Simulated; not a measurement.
MgO:
```
MgO
1.0
    3.27495     0.00000     0.00000
   -1.63748     2.83619     0.00000
    0.00000     0.00000     4.90389
Mg O
2 2
Direct
  0.33333   0.66667   0.00127
  0.66667   0.33333   0.50127
  0.33333   0.66667   0.40333
  0.66667   0.33333   0.90333
```

x, y and z are the axes in which the lattice vectors are written.

**Question.** Give the high-frequency dielectric tensor and the Born effective charge tensors of the independent atoms from DFPT, the unnamed program at the LDA level (PAW).

**Answer.** 
ε∞:
```
2.98  0.00  0.00
0.00  2.98  0.00
0.00  0.00  3.10
```
Z* of atom 1 (Mg), rows: field, columns: displacement, in e:
```
1.78  0.00  0.00
0.00  1.78  0.00
0.00  0.00  1.91
```
Z* of atom 3 (O), rows: field, columns: displacement, in e:
```
-1.78   0.00   0.00
 0.00  -1.78   0.00
 0.00   0.00  -1.91
```

Space group P6_3mc (wurtzite). The first step of the workflow began from a Materials Project structure, measured or hypothetical; the Crystallography Open Database copy checked does not list it. It is not the phase usual at ambient conditions (space group No. 225). The LDA relaxation kept the symmetry of its start; phonons on a q-mesh show no instability.

Potentials: the later of the program's two PAW sets.
